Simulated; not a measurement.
A run. Input:

Input:
```yaml
crystal:
  lattice:
    - [3.0849300992, 0.0, 0.0]
    - [-1.5424650496, 2.6716278348, 0.0]
    - [0.0, 0.0, 7.0616963137]
  atoms:
    - { symbol: Si, position: [0.5, 0.0, 0.5] }
    - { symbol: Si, position: [0.0, 0.5, 0.1666666667] }
    - { symbol: Si, position: [0.5, 0.5, 0.8333333333] }
    - { symbol: C, position: [0.5, 0.0, 0.0] }
    - { symbol: C, position: [0.0, 0.5, 0.6666666667] }
    - { symbol: C, position: [0.5, 0.5, 0.3333333333] }
kpoints:
  mp_grid: { grid: [10, 10, 4] }
  band_path:
    path:
      - [[0.0, 0.0, 0.0], [0.5, 0.0, 0.0], [0.3333333333, 0.3333333333, 0.0], [0.0, 0.0, 0.0], [0.0, 0.0, 0.5], [0.5, 0.0, 0.5], [0.3333333333, 0.3333333333, 0.5], [0.0, 0.0, 0.5]]  # Γ-M-K-Γ-A-L-H-A
      - [[0.5, 0.0, 0.5], [0.5, 0.0, 0.0]]  # L-M
      - [[0.3333333333, 0.3333333333, 0.5], [0.3333333333, 0.3333333333, 0.0]]  # H-K
      - [VBM, CBM]
    npoints: 12
basis: { xc_grid: 2 }
hamiltonian:
  xc: pbe
  pseudopotentials: { kind: paw }
scf:
  n_extra_bands: 12
  convergence: { dr2_threshold: 0.0000000001 }
  occupations: { method: fixed }
checkpoint: { write: static.run }
output:
  forces: true
  stress: true
  eigenvalues: true
  cutoff_correction: 700 eV
  dos:
    e_range: [-15.0, 12.0]
    de: 0.05
    nscf_kmesh: { grid: [16, 16, 6] }
    projected: { site_lists: { cell: [C, Si] } }
```

Output (shortened):

```
Pseudopotential: Si, paw, valence charge 4
Pseudopotential: C, paw, valence charge 4
Functional definition: PBE
Crystal: 6 atoms, lattice volume = 58.201 Å³
Basis set: ecut = 420 eV, 1115 PW (Γ), exchange–correlation on 48×48×96 points (8 copies of the dense FFT grid, shifted against one another)
Bands: 24, of which v1, the nominal top of the filled ones, is band 12 counted from 1 (11 counted from 0)
Symmetry: 12 space group operations
Space group: P6222 (ITA 180), of the structure as read, at distance tolerance 3.9e-5 Å
k-points: 42 of 400 (time reversal used)
SCF iter   1: F=—  HF=-2658.088997 eV  |F-HF|=—  |Δ(HF+E_count)|=         —  Δρ=4.60e-3  dr2=8.47e-3  ethr=1.77e-3  ⟨swp⟩=4.5  Hψ=4386  notcnv=0  defer=416
preconditioner: auto → none
SCF iter   2: F=—  HF=-2658.088725 eV  |F-HF|=—  |Δ(HF+E_count)|=   2.72e-4  Δρ=2.03e-3  dr2=1.29e-3  ethr=3.53e-5  ⟨swp⟩=2.9  Hψ=1894  notcnv=0  defer=419
SCF iter   3: F=—  HF=-2658.088841 eV  |F-HF|=—  |Δ(HF+E_count)|=   1.16e-4  Δρ=9.39e-4  dr2=2.16e-4  ethr=5.39e-6  ⟨swp⟩=2.8  Hψ=1327  notcnv=0  defer=419
SCF iter   4: F=—  HF=-2658.088945 eV  |F-HF|=—  |Δ(HF+E_count)|=   1.04e-4  Δρ=1.11e-4  dr2=2.98e-6  ethr=9.00e-7  ⟨swp⟩=2.1  Hψ=1291  notcnv=0  defer=286
SCF iter   5: F=—  HF=-2658.089002 eV  |F-HF|=—  |Δ(HF+E_count)|=   5.72e-5  Δρ=1.22e-5  dr2=1.08e-7  ethr=1.24e-8  ⟨swp⟩=2.4  Hψ=1320  notcnv=0  defer=226
SCF iter   6: F=—  HF=-2658.089002 eV  |F-HF|=—  |Δ(HF+E_count)|=   1.05e-7  Δρ=3.39e-6  dr2=6.95e-9  ethr=4.50e-10  ⟨swp⟩=2.1  Hψ=1278  notcnv=0  defer=226
SCF iter   7: F=-2658.089002 eV  HF=-2658.089002 eV  |F-HF|=9.09e-13  |Δ(HF+E_count)|=   1.38e-9  Δρ=1.59e-7  dr2=7.75e-12  ethr=1.00e-12  ⟨swp⟩=9.4  Hψ=6279  notcnv=0
SCF 1 converged in 7 iterations: F = -2658.089002 eV  dr2 = 7.75e-12
NSCF: frozen V_eff on 28 k-points
NSCF: frozen V_eff on 28 k-points
NSCF: frozen V_eff on 28 k-points
NSCF: frozen V_eff on 25 k-points
NSCF: frozen V_eff on 8 k-points
NSCF: frozen V_eff on 8 k-points
NSCF: frozen V_eff on 8 k-points
NSCF: frozen V_eff on 8 k-points
NSCF: frozen V_eff on 8 k-points
NSCF: frozen V_eff on 124 k-points
NSCF: frozen V_eff on 120 k-points
SCF converged after 7 iterations
Free energy (F): -2658.089002 eV
Harris-Foulkes:  -2658.089002 eV  (|F-HF|=9.09e-13)
Internal energy: -2658.089002 eV  (E = F + TS)
E sigma→0 (E₀):  -2658.089002 eV
Estimated correction to a cutoff of 700 eV: -0.010156 eV
Fermi energy:    11.366736 eV
--- Per-component energies (eV) ---
  E_band       = 113.110927
  E_kinetic    = 402.333948
  E_local      = -239.477857  (includes V_loc(G=0)·N_el)
  E_nonlocal   = 154.242948
  E_hartree    = 74.631905
  E_xc         = -315.529078
  E_vxc        = -326.982635  (∫ρ·V_xc dr)
  E_paw        = -1834.993842  (= ΣΔE_a)
  E_vpaw       = -26.269347  (= ΣTr[D̂ρ^β])
  E_aug_tail   = 0.000039  (compensation charges beyond the density's cutoff)
  E_ewald      = -899.297063
  E_smearing   =  0.000000  (= −TS)
  E_closure    = 0.000000  (closes the sum)
  Σ components = -2658.089002   (vs F -2658.089002, Δ=0.00e0)
  [band-id]    e_kinetic+e_local+e_nonlocal+2·e_hartree+e_vxc+e_vpaw+e_augmentation_tail = 113.110905   (vs E_band 113.110927, Δ=-2.24e-5)
--- Forces (eV/Å), atoms counted from 1 ---
  atom   1  Si     0.00000000     0.00000000     0.00000000
  atom   2  Si     0.00000000     0.00000000     0.00000000
  atom   3  Si     0.00000000     0.00000000     0.00000000
  atom   4  C      0.00000000     0.00000000     0.00000000
  atom   5  C      0.00000000     0.00000000     0.00000000
  atom   6  C      0.00000000     0.00000000     0.00000000
  max |Σ_I F_I| component: 3.65e-17 eV/Å
--- Stress (GPa, compression-positive) ---
        0.007575       0.000000       0.000000
        0.000000       0.007575       0.000000
        0.000000       0.000000       0.011172
  P = ⅓ Tr σ = 0.0088 GPa (0.088 kbar)
--- Band table (eV; the first three rows and the last of 42) ---
  k-point 0: bands = ["-5.3663", "-2.8074", "-2.8074", "4.7703", "4.7703", "8.2151", "9.7159", "9.7159", "11.0355", "11.0355", "11.1833", "11.3667", "14.7325", "14.7325", "15.5358", "17.3266", "17.3266", "18.1606", "18.1606", "19.3777", "20.5507", "20.8467", …
  k-point 1: bands = ["-5.2024", "-3.9078", "-1.4834", "2.7429", "6.9368", "8.3279", "9.1477", "10.1942", "10.5453", "11.0259", "11.0947", "11.3180", "14.4202", "15.3017", "15.7944", "16.8331", "17.8081", "18.2490", "18.2570", "18.9414", "19.8910", "20.3539", …
  k-point 2: bands = ["-4.7133", "-4.7133", "-0.5139", "1.5296", "8.6533", "8.6533", "8.9744", "8.9744", "10.3859", "11.0289", "11.2046", "11.2046", "14.3254", "15.9071", "15.9071", "16.7229", "17.6495", "18.1312", "18.1312", "19.2907", "19.4364", "19.4364", …
  k-point 41: bands = ["-0.8066", "-0.4662", "0.2938", "1.8408", "3.3323", "4.1497", "4.9923", "5.6684", "5.8469", "6.9923", "8.1548", "9.0911", "14.2272", "16.3978", "16.4771", "17.0731", "17.4819", "17.8872", "18.8085", "20.0229", "20.1505", "20.7907", "22.2150", "22.3136"]
```

Cost: very roughly 19 core-seconds on shared cores.

Space group P6_222. The start of the workflow was typed in or built on a structure type; neither database checked (COD, Materials Project) lists it. It is not the phase usual at ambient conditions (space group No. 186, 216). The cell was relaxed with PBE under the symmetry of its start; whether a distortion lowers the energy is not shown. Its formation energy is positive at this level, so the cell may be metastable or incomplete.

Potentials: the later of the program's two PAW sets.

The program is a plane-wave DFT code.
